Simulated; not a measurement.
Formation energies at 0 K from PBEsol in a plane-wave PAW code, against the elements in the same set-up, with no fitted corrections:

| phase | ΔH_f (eV/atom) |
|---|---|
| FeNi3, Cu3Au type | -0.083 |
| FeNi, L1₀ or tetragonal B2 | -0.055 |

Task: Is Fe3Ni, Cu3Au type stable against these phases and the elements? Estimate its formation energy too.

Result: Its ΔH_f is 0.053 eV/atom. The lowest competing mixture is 0.67 Fe + 0.33 FeNi3 (fractions of atoms) at -0.028 eV/atom, so it lies 80 meV/atom above it and would decompose. The full set behind this holds at least three quarters of the ordered compounds of these elements in the selection from the Crystallography Open Database that was checked; others could change the result.

Spin orders computed, not proven ground states: Fe3Ni, Cu3Au type ferromagnetic; FeNi3, Cu3Au type ferromagnetic; FeNi, L1₀ or tetragonal B2 ferromagnetic. Standing as an ambient phase not checked: Fe3Ni, Cu3Au type; FeNi, L1₀ or tetragonal B2. All cells were relaxed under the symmetry of their starts (and spin orders); stability against distortions was not tested throughout.

Potentials: the later of the program's two PAW sets.

Formation energies count from the lowest solids of the elements computed at the same level, not from gases.
